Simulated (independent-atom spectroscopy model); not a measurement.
X-ray reflectivity of ZrN / GaAs / SiC

Calculated: specular X-ray reflectivity by Parratt recursion with Névot-Croce roughness and Henke factors; no beam divergence or background; θ is the grazing angle of incidence, not 2θ. Photon energy 8047.8 eV; layers from the top.

```tsv
layer	density (g/cm³)	thickness (nm)	roughness of its top (nm)
ZrN	6.44	13.9	0.96
GaAs	5.12	17.8	0.41
SiC	3.21	substrate	0.3
```

(θ (°), log₁₀ R): (0.080, -0.01), (0.110, -0.02), (0.140, -0.02), (0.170, -0.03), (0.200, -0.03), (0.230, -0.04), (0.260, -0.05), (0.290, -0.07), (0.320, -0.16), (0.350, -0.38), (0.380, -0.53), (0.410, -0.97), (0.440, -1.60), (0.470, -1.65), (0.500, -1.91), (0.530, -2.01), (0.560, -1.79), (0.590, -1.81), (0.620, -2.12), (0.650, -2.56), (0.680, -2.65), (0.710, -2.73), (0.740, -3.19), (0.770, -3.34), (0.800, -2.86), (0.830, -2.74), (0.860, -2.92), (0.890, -3.28), (0.920, -3.41), (0.950, -3.36), (0.980, -3.59), (1.010, -4.50), (1.040, -4.45), (1.070, -3.75), (1.100, -3.68), (1.130, -3.93), (1.160, -4.23), (1.190, -4.04), (1.220, -3.93), (1.250, -4.11)

The reflectivity stays below one half from 0.35° on. Away from its ends the grid shows 5 minima deeper than 0.02 in log₁₀ R, and log₁₀ R is -4.1 at 1.25°.
